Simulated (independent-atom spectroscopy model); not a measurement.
Simulated ion backscattering from a thin film (Rutherford cross sections with L'Ecuyer screening, mean atomic weights, no energy loss or resonances); ideal resolution, and atoms about as light as the ion give no peak. Conditions: 2.3 MeV ⁴He ions, scattering angle 160°.

Question: Which composition gives this spectrum?

```
energy (keV)  relative intensity
        1318                 5.0
        2074               100.0
```

In this model the signal per atom, relative to the largest, is 0.0496 for the peak at 1318, 1.00 for the peak at 2074.

A. Sm₅Si₃
B. Sm₂Si
C. SmSi₂
D. SmSi

Answer: D. Assignments: 1318 Si, 2074 Sm. Intensity over signal per atom gives Si 5.0/0.0496 ≈ 100, Sm 100.0/1.00 ≈ 100, in the ratio 1 : 1.
